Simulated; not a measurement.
# Notes on a calculation: fluorite-structured PaTe2

The computed numbers are results of PBE, scalar-relativistic (collinear spin) in a plane-wave PAW code at 420 eV, 8×8×8 k-mesh, Gaussian smearing of 0.05 eV; PAW files: the program's generated set soft_2.

This is a trial structure made by placing the elements on a prototype's sites, so it needn't be the stable form.

Starting cell:

```yaml
crystal:
  lattice:
    - [0.00000, 3.96829, 3.96829]
    - [3.96829, 0.00000, 3.96829]
    - [3.96829, 3.96829, 0.00000]
  atoms:
    - { symbol: Pa, position: [0.00000, 0.00000, 0.00000] }
    - { symbol: Te, position: [0.25000, 0.25000, 0.25000] }
    - { symbol: Te, position: [0.75000, 0.75000, 0.75000] }
```

Starting moments (μB, in the order of the atoms): 1.0, 0.0, 0.0.

The first steps of the search for zero pressure:

| run | level | k-mesh | kind | V (Å³/atom) | P (GPa) | gap on the mesh (eV) | largest moment (μB) |
| --- | --- | --- | --- | --- | --- | --- | --- |
| 1 | PBE | 4×4×4 | fixed cell | 41.66 | -7.3 | metal | 1.10 |

(1) At which volume does PBE reach zero pressure?

Answer:

(1) 33.94 Å³/atom, about 18.5 % under the start.

The steps that followed:

| run | level | k-mesh | kind | V (Å³/atom) | P (GPa) | E − E(final) (meV/atom) | gap on the mesh (eV) | largest moment (μB) |
| --- | --- | --- | --- | --- | --- | --- | --- | --- |
| 2 | PBE | 4×4×4 | fixed cell | 39.64 | -6.1 | – | metal | 1.07 |
| 3 | PBE | 4×4×4 | fixed cell | 37.66 | -4.5 | – | metal | 1.05 |
| 4 | PBE | 4×4×4 | fixed cell | 35.78 | -2.6 | – | metal | 1.00 |
| 5 | PBE | 4×4×4 | fixed cell | 33.99 | -0.3 | – | metal | 0.95 |
| 6 | PBE | 8×8×8 | fixed cell | 33.99 | -0.1 | 0.0 | metal | 0.97 |
| 7 | PBE | 8×8×8 | fixed cell | 33.85 | 0.1 | 0.0 | metal | 0.97 |
| 8 | PBE | 8×8×8 | fixed cell | 33.94 | 0.0 | 0.0 | metal | 0.97 |

The cell is relaxed to zero pressure at this level.

The final structure (symmetry read at 0.01 Å). The structure is cubic, space group Fm-3m (No. 225). Conventional cell: a = 7.412 Å, b = 7.412 Å, c = 7.412 Å, α = 90.00°, β = 90.00°, γ = 90.00°. Pa (site symmetry m-3m) has 8 Te at 3.21 Å as nearest neighbours. Te (site symmetry -43m) is surrounded by 4 Pa at 3.21 Å. (Shells end 15 % past the nearest neighbour.)

The electronic state has lower symmetry than the lattice and leaves a non-hydrostatic stress of up to 0.2 GPa in this cell.

Among 2 magnetic starts the lowest energy, to 0.5 meV/atom, came from: ferromagnetic. The next state (no spin polarisation) lies 37.0 meV/atom higher. At the final geometry the gap, band path included, is zero (metallic) and the site spin moments are Pa 0.97 μB. The equation of state gives B0 = 53 GPa. Against the elements' standard states, run alike and uncorrected, the formation energy is -0.72 eV/atom. The runs in the table took roughly 15 core-minutes.

**Why it comes out so.**

Formal charges Pa⁴⁺, Te²⁻ leave Pa⁴⁺ with an open 5f¹ shell. Nothing in this functional splits the part-filled shell enough, so f states lie at the Fermi level.

Hund's first rule gives Pa⁴⁺ with 1 f electron 1 unpaired spin, a spin moment of 1 μB; the run has 0.97 μB on Pa (atomic spheres) and 1.94 f electrons on orthogonalised orbitals. The moment is close to the ion's, so the f band is nearly fully polarised, though its occupations are fractional. Without spin–orbit coupling the orbital moment, which opposes the spin in such a shell (free ion: L = 3 beside 2S = 1), is missing, so this isn't the moment that neutrons would see.

Semilocal functionals without a Hubbard U often give a metal, as here, for f-electron compounds that are insulators. These numbers lack spin–orbit coupling. The run wasn't fully tested for a lower electronic state. The order of the orbitals lowers the symmetry, along an axis that is one of several equivalent ones. Site moments are of spin, integrated over atomic spheres. No antiparallel order was tried.
